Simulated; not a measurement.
GaScZnO4:
```xyz
7
Lattice="3.2409 0.0000 0.0000 -1.6205 2.8067 0.0000 0.0000 0.0000 40.0000" Properties=species:S:1:pos:R:3 pbc="T T F"
O      0.0000     0.0000    23.5147
Ga     0.0000     1.8712    17.0516
O      0.0000     1.8712    18.8797
Zn     1.6205     0.9356    23.3786
O      1.6205     0.9356    20.9458
Sc     0.0000     0.0000    20.1501
O      0.0000     0.0000    16.4853
```
The layer is periodic in x and y and isolated along z.

Relaxed with PBE.

Q: Tabulate the total density of states from the unnamed program at the PBE level (PAW).

A: States/eV per cell of 7 atoms, means over 0.25 eV bins, energy of the bin centre from the Fermi level.

```tsv
E (eV)	total
-7.85	0.67
-7.60	0.59
-7.35	0.59
-7.10	1.24
-6.85	0.84
-6.60	0.57
-6.35	0.69
-6.10	6.01
-5.85	7.34
-5.60	5.53
-5.35	7.37
-5.10	11.88
-4.85	7.17
-4.60	13.53
-4.35	2.43
-4.10	7.11
-3.85	8.27
-3.60	5.29
-3.35	6.38
-3.10	3.62
-2.85	8.56
-2.60	3.04
-2.35	3.13
-2.10	3.03
-1.85	1.72
-1.60	2.98
-1.35	0.88
-1.10	2.11
-0.85	4.05
-0.60	3.07
-0.35	0.82
-0.10	0.77
0.15	0.59
0.40	0.24
0.65	0.27
0.90	0.30
1.15	0.34
1.40	0.38
1.65	0.43
1.90	0.50
2.15	0.60
2.40	0.81
2.65	1.15
2.90	3.41
3.15	5.76
3.40	2.68
3.65	4.42
3.90	6.59
```

Space group P3m1 (InGaZnO4 single slab-type). The layer was typed in or built on a layer type; whether it exists free-standing was not checked. The cell was relaxed with PBE under the symmetry of its start; its stability against distortions is not shown here. No spin polarisation was allowed. Spin–orbit coupling is left out wherever it is not named.

Potentials: the later of the program's two PAW sets.
